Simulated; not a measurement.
Input:

ZrO2:
```xyz
12
Lattice="7.6459 0.0000 0.0000 0.0000 3.4249 0.0000 0.0000 0.0000 5.3938" Properties=species:S:1:pos:R:3 pbc="T T T"
Zr     6.3473     0.8562     0.7724
Zr     1.2986     2.5686     4.6214
Zr     5.1215     2.5686     3.4693
Zr     2.5244     0.8562     1.9245
O      0.8408     0.8562     0.5873
O      6.8050     2.5686     4.8065
O      2.9821     2.5686     3.2842
O      4.6638     0.8562     2.1096
O      2.7315     2.5686     0.7043
O      4.9143     0.8562     4.6895
O      1.0914     0.8562     3.4012
O      6.5545     2.5686     1.9926
```

This is the PBEsol-relaxed structure. Cartesian axes are those of the cell as given.

Q: All from the unnamed program at the PBEsol level (PAW), unless another level is named. Predict the electron effective mass with spin–orbit coupling.

A: 1.1, 1.5, 3.5 mₑ (principal values).

Q: What about the gap with spin–orbit coupling?

A: 4.14 eV.

Q: What about the valence-band maximum?

A: on the Y–Γ line, 23 % of the way from Y (k = -0.005, 0.385, 0.000).

Q: And the weight of the conduction-edge state by species (Voronoi cells)?

A: Zr 73 %, O 27 %.

Space group Pnma. The workflow started from a Materials Project entry (that database holds measured and hypothetical structures alike); the Crystallography Open Database copy checked does not list it. It is not the phase usual at ambient conditions (space group No. 14). Symmetry was held in the PBEsol relaxation; whether a distortion lowers the energy is not shown. No spin polarisation was allowed. Scalar-relativistic: spin–orbit coupling is off unless named, which matters more the heavier the elements.

Potentials: the later of the program's two PAW sets.
